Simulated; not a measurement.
input.yaml

```yaml
crystal:
  lattice:
    - [4.3133918351, 0.0, 0.0]
    - [-2.1566959176, 3.7355069057, 0.0]
    - [0.0, 0.0, 6.3418059686]
  atoms:
    - { symbol: Sn, position: [0.0, 0.0, 0.5] }
    - { symbol: Br, position: [0.6666666667, 0.3333333333, 0.2349479353] }
    - { symbol: Br, position: [0.3333333333, 0.6666666667, 0.7650520647] }
basis:
  ecutwfc: 420
kpoints:
  mp_grid: { grid: [9, 9, 4] }
  band_path:
    path:
      - [[0.0, 0.0, 0.0], [0.5, 0.0, 0.0], [0.33333333, 0.33333333, 0.0], [0.0, 0.0, 0.0], [0.0, 0.0, 0.5], [0.5, 0.0, 0.5], [0.33333333, 0.33333333, 0.5], [0.0, 0.0, 0.5]]
      - [[0.5, 0.0, 0.5], [0.5, 0.0, 0.0]]
      - [[0.33333333, 0.33333333, 0.5], [0.33333333, 0.33333333, 0.0]]
    npoints: 10
hamiltonian:
  xc: pbe
  dispersion: d3bj
scf:
  occupations: { method: gaussian, width: 0.02 }
output:
  forces: true
  stress: true
  eigenvalues: true
  populations: true
  dos: { projected: true, de: 0.02 }
  bader: false
  write_density: true
  write_potential: true
  elf: true
  volumetric_format: npy
magnetization:
  noncollinear: true
  spin_orbit: true
```

Command:
```bash
dft run input.yaml --threads 1 --pin off --max-ram 2560MiB --backend cpu --events-out ev --progress --plain --runs-dir out
```

Computed with DFT PBE+D3(BJ), spin-orbit coupling, plane waves, PAW.

Abridged output:

```
Pseudopotentials: kind: paw_fr
Pseudopotential: Sn, paw_fr, valence charge 14, recommended cutoff 420 eV (normal)#standard-fr
Pseudopotential: Br, paw_fr, valence charge 7, recommended cutoff 420 eV (normal)#standard-fr
Functional definition: PBE
non-collinear run that drives no moment, with spin-orbit: no starting moment large enough to seed its density (crystal.atoms[].spin), no starting occupations that ask for one, no magnetisation constraint and no magnetic field, so the semilocal B_xc is pinned to zero
Crystal: 3 atoms, lattice volume = 102.184 Å³
Basis set: ecut = 420 eV, 1983 PW (Γ), exchange–correlation on 60×60×90 points (8 copies of the dense FFT grid, shifted against one another)
Bands: 36, of which v1, the nominal top of the filled ones, is band 28 counted from 1 (27 counted from 0)
Symmetry: 12 space group operations + 12 with time reversal
Magnetic group: BNS 164.86 (UNI 1316), of the structure as read, at distance tolerance 4.7e-5 Å
k-points: 43 of 324
Projection manifold: j_resolved (fully-relativistic pseudo-atomic orbitals)
Initial density: superposition of atomic densities (chi_scale 0.1, normalization cell, long waves kept (reshape's long-wave potential 0.13 eV rms))
Initial wavefunctions: pseudopotential atomic-orbital guess
Functional: x = pbe(κ = 0.804, μ = 0.21951497), c = pbe(β = 0.06672455)
SCF iter   1: F=—  HF=-11596.896731 eV  |F-HF|=—  |Δ(HF+E_count)|=         —  Δρ=2.39e-2  dr2=1.53e0  dr2_m=0.00e0 (ungated) ethr=3.10e-3  |M|=0.00e0 ∫|m|=0.00e0 μB  |m|>n=0.0e0 m-floor=0.0e0 τ_xc=0.0e0  β_m=0.30  ⟨swp⟩=10.5  Hψ=4384  notcnv=0
spin=Noncollinear: Resta preconditioning applied to the charge; magnetization (m_x, m_y, m_z) channels mix plain (no charge-response kernel on spin).
SCF iter   2: F=—  HF=-11596.577322 eV  |F-HF|=—  |Δ(HF+E_count)|=   3.19e-1  Δρ=1.45e-2  dr2=5.31e-1  dr2_m=0.00e0 (ungated) ethr=3.10e-3  |M|=0.00e0 ∫|m|=0.00e0 μB  |m|>n=0.0e0 m-floor=0.0e0 τ_xc=0.0e0  β_m=0.50  ⟨swp⟩=2.1  Hψ=1078  notcnv=0  defer=86
SCF iter   3: F=—  HF=-11596.440285 eV  |F-HF|=—  |Δ(HF+E_count)|=   1.37e-1  Δρ=4.04e-3  dr2=2.09e-2  dr2_m=0.00e0 (ungated) ethr=1.90e-3  |M|=0.00e0 ∫|m|=0.00e0 μB  |m|>n=0.0e0 m-floor=0.0e0 τ_xc=0.0e0  β_m=0.75  ⟨swp⟩=3.0  Hψ=1653  notcnv=0  defer=86
SCF iter   4: F=—  HF=-11596.440449 eV  |F-HF|=—  |Δ(HF+E_count)|=   1.64e-4  Δρ=8.69e-4  dr2=1.51e-3  dr2_m=0.00e0 (ungated) ethr=7.45e-5  |M|=0.00e0 ∫|m|=0.00e0 μB  |m|>n=0.0e0 m-floor=0.0e0 τ_xc=0.0e0  β_m=0.81  ⟨swp⟩=2.4  Hψ=1489  notcnv=0  defer=86
SCF iter   5: F=—  HF=-11596.440990 eV  |F-HF|=—  |Δ(HF+E_count)|=   5.41e-4  Δρ=2.26e-4  dr2=7.09e-5  dr2_m=0.00e0 (ungated) ethr=5.38e-6  |M|=0.00e0 ∫|m|=0.00e0 μB  |m|>n=0.0e0 m-floor=0.0e0 τ_xc=0.0e0  β_m=0.91  ⟨swp⟩=2.4  Hψ=1410  notcnv=0  defer=86
SCF iter   6: F=—  HF=-11596.441092 eV  |F-HF|=—  |Δ(HF+E_count)|=   1.02e-4  Δρ=4.40e-5  dr2=2.91e-6  dr2_m=0.00e0 (ungated) ethr=2.53e-7  |M|=0.00e0 ∫|m|=0.00e0 μB  |m|>n=0.0e0 m-floor=0.0e0 τ_xc=0.0e0  β_m=0.95  ⟨swp⟩=2.0  Hψ=1076  notcnv=0  defer=86
SCF iter   7: F=—  HF=-11596.441104 eV  |F-HF|=—  |Δ(HF+E_count)|=   1.20e-5  Δρ=1.05e-5  dr2=2.02e-7  dr2_m=0.00e0 (ungated) ethr=1.04e-8  |M|=0.00e0 ∫|m|=0.00e0 μB  |m|>n=0.0e0 m-floor=0.0e0 τ_xc=0.0e0  β_m=0.98  ⟨swp⟩=2.8  Hψ=1423  notcnv=0  defer=86
SCF iter   8: F=-11596.441105 eV  HF=-11596.441105 eV  |F-HF|=2.42e-8  |Δ(HF+E_count)|=   5.23e-7  Δρ=2.00e-6  dr2=5.94e-9  dr2_m=0.00e0 (ungated) ethr=3.57e-10  |M|=0.00e0 ∫|m|=0.00e0 μB  |m|>n=0.0e0 m-floor=0.0e0 τ_xc=0.0e0  ⟨swp⟩=17.7  Hψ=6237  notcnv=0
SCF 1 converged in 8 iterations: F = -11596.441105 eV  dr2 = 5.94e-9
SCF converged after 8 iterations
Magnetization: |M| = 0.0000 μB, M = (+0.0000, +0.0000, +0.0000) μB
Absolute magnetization: 0.0000 μB (∫|m|)
  site 0: m = (+0.0000, +0.0000, +0.0000) μB, |m| = 0.0000 μB  (R = 1.24 Å)
  site 1: m = (+0.0000, +0.0000, +0.0000) μB, |m| = 0.0000 μB  (R = 1.24 Å)
  site 2: m = (+0.0000, +0.0000, +0.0000) μB, |m| = 0.0000 μB  (R = 1.24 Å)
Free energy (F): -11596.441105 eV
Harris-Foulkes:  -11596.441105 eV  (|F-HF|=2.42e-8)
Internal energy: -11596.441105 eV  (E = F + TS)
E sigma→0 (E₀):  -11596.441105 eV
Fermi energy:    4.616818 eV
--- Per-component energies (eV) ---
  E_band       = -199.017380
  E_kinetic    = 450.156033
  E_local      = -1856.064551  (includes V_loc(G=0)·N_el)
  E_nonlocal   = 107.533016
  E_hartree    = 885.785052
  E_xc         = -911.933546
  E_vxc        = -302.733108  (∫ρ·V_xc dr)
  E_paw        = -8627.063679  (= ΣΔE_a)
  E_vpaw       = -369.478337  (= ΣTr[D̂ρ^β])
  E_aug_tail   = -0.000001  (compensation charges beyond the density's cutoff)
  E_ewald      = -1644.134859
  E_disp       = -0.718570  (pairwise vdW)
  E_smearing   =  0.000000  (= −TS)
--- Forces (eV/Å), atoms counted from 1 ---
  atom   1  Sn     0.00000000     0.00000000     0.00000000
  atom   2  Br     0.00000000     0.00000000    -0.00301996
  atom   3  Br     0.00000000     0.00000000     0.00301996
--- Stress (GPa, compression-positive) ---
       -0.001409       0.000000       0.000000
        0.000000      -0.001409       0.000000
        0.000000       0.000000      -0.001163
  P = ⅓ Tr σ = -0.0013 GPa (-0.013 kbar)
--- Band table (eV; the first three rows and the last of 43) ---
  k-point 0: bands = ["-17.7798", "-17.7798", "-17.7783", "-17.7783", "-16.7430", "-16.7430", "-16.7398", "-16.7398", "-16.7384", "-16.7384", "-10.7870", "-10.7870", "-10.2796", "-10.2796", "-2.4816", "-2.4816", "1.6300", "1.6300", "1.6700", "1.6700", "2.0357", "2.0357", "2.0699", "2.0699", "2.4221", "2.4221", "2.4994", "2.4994", "5.8242", "5.8242", "7.0748", "7.0748", "7.4762", "7.4762", "10.7808", "10.7808"]
  k-point 1: bands = ["-17.7798", "-17.7798", "-17.7783", "-17.7783", "-16.7430", "-16.7430", "-16.7398", "-16.7398", "-16.7384", "-16.7384", "-10.7256", "-10.7256", "-10.3536", "-10.3536", "-2.3894", "-2.3894", "1.3996", "1.3996", "1.7874", "1.7874", "1.8531", "1.8531", "1.9633", "1.9633", "2.1576", "2.1576", "3.2218", "3.2218", "5.6854", "5.6854", "6.9832", "6.9832", "7.3817", "7.3817", "10.9760", "10.9760"]
  k-point 2: bands = ["-17.7798", "-17.7798", "-17.7783", "-17.7783", "-16.7430", "-16.7430", "-16.7398", "-16.7398", "-16.7384", "-16.7384", "-10.6171", "-10.6171", "-10.4745", "-10.4745", "-2.2903", "-2.2903", "1.1667", "1.1667", "1.7074", "1.7074", "1.8493", "1.8493", "1.9311", "1.9311", "2.2052", "2.2052", "3.5992", "3.5992", "5.5200", "5.5200", "6.8954", "6.8954", "7.2919", "7.2919", "11.0639", "11.0639"]
  k-point 42: bands = ["-17.7815", "-17.7815", "-17.7764", "-17.7764", "-16.7451", "-16.7451", "-16.7432", "-16.7432", "-16.7341", "-16.7341", "-10.2775", "-10.2775", "-10.2759", "-10.2759", "-2.6732", "-2.6732", "0.0111", "0.0111", "0.0892", "0.0892", "0.4490", "0.4490", "2.1389", "2.1389", "2.2591", "2.2591", "3.7135", "3.7135", "6.9547", "6.9547", "7.2167", "7.2167", "7.9715", "7.9715", "11.5886", "11.5886"]
--- Löwdin populations: 3 sites ---
  site symbol q [e]
     0     Sn     13.4798
     1     Br      7.2185
     2     Br      7.2185
  spilling = 0.002973 (of n_electrons = 28.000000)
```

The run converged.

It took 81 s on 1 thread of Arm Neoverse V2, with other jobs on the host, peak memory 0.64 GiB.